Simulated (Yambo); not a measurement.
Yambo run on SiO₂ (space group C222_1, No. 20). The wavefunctions are norm-conserving PBEsol (Quantum ESPRESSO, 84 Ry, no spin-orbit coupling) ones on a 2×2×1 mesh (32 occupied bands); a = b = 5.1769 Å, c = 8.1873 Å, α = β = 90.00°, γ = 122.18°.

Yambo input:

```
rim_cut
gw0
dyson
el_el_corr
HF_and_locXC
ppa
em1d
RandQpts= 1000000
RandGvec= 1 Ry
EXXRLvcs= 84 Ry
VXCRLvcs= 336 Ry
Chimod= "HARTREE"
% BndsRnXp
 1 | 267 |
%
NGsBlkXp= 3 Ry
% LongDrXp
 1.0 | 1.0 | 1.0 |
%
PPAPntXp= 27.2114 eV
% GbndRnge
 1 | 267 |
%
GTermKind= "BG"
DysSolver= "n"
ExtendOut
% QPkrange
 1 | 1 | 32 | 33 |
%
```

k points by index: 1 = Γ.

Resulting energies as the program prints them:

```
#    K-point    Band    Eo [eV]    E [eV]    E-Eo [eV]    Vxc [eV]    Vnlxc [eV]    Sc|Eo [eV]    Sc|E [eV]    dSc/dw|Eo [eV]    Re(Z)    Im(Z)
#
    1    32    0.000000    -1.881987    -1.881987    -20.01879    -25.87422    3.614397    3.973450    -5.191200    0.839789    -0.994056E-3
    1    33    5.615827    6.531511    0.915684    -8.937124    -4.956016    -2.952385    -3.065423    -3.358888    0.890125    -0.703598E-3
```
(The two width columns are left out.) Convergence of these settings isn't established.

Geometry of the Materials Project entry, not relaxed at this level.

This is not the ordinary phase of the substance.
